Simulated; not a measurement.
Input:

Input:
```yaml
crystal:
  lattice:
    - [2.1562142265, -5.2338310148, 0.0]
    - [2.1562142265, 5.2338310148, 0.0]
    - [0.0, 0.0, 7.299134449]
  atoms:
    - { symbol: Ni, position: [0.2125278833, 0.7874721167, 0.75] }
    - { symbol: Ni, position: [0.7874721167, 0.2125278833, 0.25] }
    - { symbol: Y, position: [0.9324916467, 0.0675083533, 0.75] }
    - { symbol: Y, position: [0.0675083533, 0.9324916467, 0.25] }
    - { symbol: In, position: [0.6446290034, 0.3553709966, 0.5497002866] }
    - { symbol: In, position: [0.3553709966, 0.6446290034, 0.0497002866] }
    - { symbol: In, position: [0.3553709966, 0.6446290034, 0.4502997134] }
    - { symbol: In, position: [0.6446290034, 0.3553709966, 0.9502997134] }
kpoints:
  mp_grid: { grid: [10, 10, 6] }
  band_path:
    path:
      - [[0.0, 0.0, 0.0], [-0.5, 0.5, 0.0], [-0.2924311136, 0.7075688864, 0.0]]  # Γ-Y-C_0
      - [[0.2924311136, 0.2924311136, 0.0], [0.0, 0.0, 0.0], [0.0, 0.0, 0.5], [0.2924311136, 0.2924311136, 0.5]]  # Σ_0-Γ-Z-A_0
      - [[-0.2924311136, 0.7075688864, 0.5], [-0.5, 0.5, 0.5], [-0.5, 0.5, 0.0]]  # E_0-T-Y
      - [[0.0, 0.0, 0.0], [0.0, 0.5, 0.0], [0.0, 0.5, 0.5], [0.0, 0.0, 0.5], [-0.5, 0.5, 0.5]]  # Γ-S-R-Z-T
    npoints: 10
hamiltonian:
  xc: r2scan
  pseudopotentials: { kind: paw }
scf:
  n_extra_bands: 16
  convergence: { dr2_threshold: 0.0000000001 }
  occupations: { method: gaussian, width: 0.1 }
checkpoint: { write: metal.run }
output:
  forces: true
  stress: true
  eigenvalues: true
  cutoff_correction: 700 eV
  dos:
    e_range: [-15.0, 12.0]
    de: 0.05
    nscf_kmesh: { grid: [16, 16, 9] }
    projected: { site_lists: { cell: [In, Ni, Y] } }
```

Output (shortened):

```
Pseudopotential: Ni, paw, valence charge 18
Pseudopotential: Y, paw, valence charge 11
Pseudopotential: In, paw, valence charge 13
Functional definition: r2SCAN
Crystal: 8 atoms, lattice volume = 164.745 Å³
Basis set: ecut = 500 eV, 4195 PW (Γ), exchange–correlation on 180×180×216 points (64 copies of the dense FFT grid, shifted against one another)
Bands: 71, of which v1, the nominal top of the filled ones, is band 55 counted from 1 (54 counted from 0)
Symmetry: 8 space group operations
Space group: Cmcm (ITA 63), of the structure as read, at distance tolerance 5.5e-5 Å
k-points: 124 of 600
SCF iter   1: F=—  HF=-41861.575923 eV  |F-HF|=—  |Δ(HF+E_count)|=         —  Δρ=2.82e-2  dr2=1.31e0  dr2_τ=1.36e-1  ethr=1.77e-3  ⟨swp⟩=5.5  Hψ=32839  notcnv=0  defer=234
preconditioner: auto → Kerker (q_TF=auto, 2.551 Å⁻¹)
SCF iter   2: F=—  HF=-41861.935719 eV  |F-HF|=—  |Δ(HF+E_count)|=   3.60e-1  Δρ=5.52e-2  dr2=3.66e0  dr2_τ=2.25e-2  ethr=1.19e-3  ⟨swp⟩=2.3  Hψ=12671  notcnv=0  defer=1319  recentre
SCF iter   3: F=—  HF=-41861.676982 eV  |F-HF|=—  |Δ(HF+E_count)|=   2.59e-1  Δρ=1.17e-2  dr2=2.71e-1  dr2_τ=7.37e-4  ethr=1.19e-3  ⟨swp⟩=2.0  Hψ=9985  notcnv=0  defer=1319
SCF iter   4: F=—  HF=-41861.650443 eV  |F-HF|=—  |Δ(HF+E_count)|=   2.65e-2  Δρ=4.68e-3  dr2=2.45e-2  dr2_τ=3.39e-4  ethr=2.46e-4  ⟨swp⟩=2.0  Hψ=10793  notcnv=0  defer=1322
SCF iter   5: F=—  HF=-41861.648602 eV  |F-HF|=—  |Δ(HF+E_count)|=   1.84e-3  Δρ=8.00e-4  dr2=2.15e-3  dr2_τ=4.55e-5  ethr=2.23e-5  ⟨swp⟩=2.0  Hψ=9756  notcnv=0  defer=1322
SCF iter   6: F=—  HF=-41861.648607 eV  |F-HF|=—  |Δ(HF+E_count)|=   4.50e-6  Δρ=5.41e-4  dr2=4.65e-4  dr2_τ=6.87e-6  ethr=1.96e-6  ⟨swp⟩=2.0  Hψ=9749  notcnv=0  defer=1322
SCF iter   7: F=—  HF=-41861.648748 eV  |F-HF|=—  |Δ(HF+E_count)|=   1.41e-4  Δρ=9.21e-4  dr2=9.99e-4  dr2_τ=5.60e-6  ethr=4.23e-7  ⟨swp⟩=2.0  Hψ=9373  notcnv=0  defer=1322
SCF iter   8: F=—  HF=-41861.648720 eV  |F-HF|=—  |Δ(HF+E_count)|=   2.79e-5  Δρ=1.34e-4  dr2=2.87e-5  dr2_τ=1.12e-7  ethr=4.23e-7  ⟨swp⟩=2.0  Hψ=9337  notcnv=0  defer=1322
SCF iter  14: F=-41861.648723 eV  HF=-41861.648723 eV  |F-HF|=7.28e-12  |Δ(HF+E_count)|=  2.18e-11  Δρ=8.87e-8  dr2=1.43e-11  dr2_τ=2.00e-13  ethr=1.00e-12  ⟨swp⟩=9.4  Hψ=44413  notcnv=0
SCF 1 converged in 14 iterations: F = -41861.648723 eV  dr2 = 1.43e-11
NSCF: frozen V_eff on 114 k-points
NSCF: frozen V_eff on 365 k-points
SCF converged after 14 iterations
Free energy (F): -41861.648723 eV
Harris-Foulkes:  -41861.648723 eV  (|F-HF|=7.28e-12)
Internal energy: -41861.635155 eV  (E = F + TS)
E sigma→0 (E₀):  -41861.641939 eV
Entropy (-TS):   -0.013568 eV (-1.696 meV/atom)
Estimated correction to a cutoff of 700 eV: -0.009606 eV
Fermi energy:    12.865961 eV
--- Per-component energies (eV) ---
  E_band       = -957.099796
  E_kinetic    = 2155.738439
  E_local      = -14775.159918  (includes V_loc(G=0)·N_el)
  E_nonlocal   = 2853.647889
  E_hartree    = 6166.954444
  E_xc         = -1301.503627
  E_vxc        = -1112.131033  (∫ρ·V_xc dr)
  E_paw        = -25715.834658  (= ΣΔE_a)
  E_vpaw       = -2485.453222  (= ΣTr[D̂ρ^β])
  E_aug_tail   = 0.000501  (compensation charges beyond the density's cutoff)
  E_vtau       = 72.348355  (kinetic-family band-sum trace: ∫τ·v_τ [+ j·A + Jᵃ·Aᵃ] dr)
  E_ewald      = -11248.432365
  E_core_change = 2.954139  (= ΣΔE_core)
  E_smearing   = -0.013568  (= −TS)
  E_closure    =  0.000000  (closes the sum)
  Σ components = -41861.648723   (vs F -41861.648723, Δ=0.00e0)
  [band-id]    e_kinetic+e_local+e_nonlocal+2·e_hartree+e_vxc+e_vpaw+e_augmentation_tail+e_vtau = -957.100102   (vs E_band -957.099796, Δ=-3.07e-4)
--- Forces (eV/Å), atoms counted from 1 ---
  atom   1  Ni     0.00000000    -0.00004476     0.00000000
  atom   2  Ni     0.00000000     0.00004476     0.00000000
  atom   3  Y      0.00000000     0.00003674     0.00000000
  atom   4  Y      0.00000000    -0.00003674     0.00000000
  atom   5  In     0.00000000     0.00005125    -0.00009506
  atom   6  In     0.00000000    -0.00005125    -0.00009506
  atom   7  In     0.00000000    -0.00005125     0.00009506
  atom   8  In     0.00000000     0.00005125     0.00009506
  max |Σ_I F_I| component: 2.08e-17 eV/Å
--- Stress (GPa, compression-positive) ---
       -0.001090       0.000000       0.000000
        0.000000       0.003170       0.000000
        0.000000       0.000000      -0.004544
  P = ⅓ Tr σ = -0.0008 GPa (-0.008 kbar)
--- Band table (eV; the first three rows and the last of 124) ---
  k-point 0: bands = ["-93.6144", "-93.6144", "-52.5867", "-52.5866", "-52.5467", "-52.5466", "-52.5022", "-52.5021", "-31.5254", "-31.5176", "-11.0015", "-10.8767", "-10.8538", "-10.8390", "-10.8250", "-10.8215", "-2.2596", "-2.2027", "-2.1481", "-2.1162", …
  k-point 1: bands = ["-93.6144", "-93.6144", "-52.5867", "-52.5866", "-52.5467", "-52.5466", "-52.5022", "-52.5021", "-31.5249", "-31.5181", "-10.9942", "-10.8878", "-10.8528", "-10.8400", "-10.8221", "-10.8208", "-2.2504", "-2.1947", "-2.1503", "-2.1157", …
  k-point 2: bands = ["-93.6144", "-93.6144", "-52.5867", "-52.5866", "-52.5467", "-52.5466", "-52.5022", "-52.5022", "-31.5235", "-31.5196", "-10.9739", "-10.9138", "-10.8501", "-10.8427", "-10.8191", "-10.8185", "-2.2264", "-2.1814", "-2.1514", "-2.1158", …
  k-point 123: bands = ["-93.6144", "-93.6144", "-52.5867", "-52.5867", "-52.5467", "-52.5467", "-52.5022", "-52.5022", "-31.5213", "-31.5213", "-10.9459", "-10.9459", "-10.8460", "-10.8460", "-10.8230", "-10.8230", "-2.2338", "-2.2338", "-2.1801", "-2.1801", …
```

Cost: roughly 9 core-minutes on shared cores.

The workflow started from an entry of the Crystallography Open Database (COD). Whether it is the stable phase at ambient conditions was not checked. Symmetry was held in the r²SCAN relaxation; whether a distortion lowers the energy is not shown. No spin polarisation was allowed. Spin–orbit coupling is left out wherever it is not named.

Potentials: the later of the program's two PAW sets.

The program is a plane-wave DFT code.
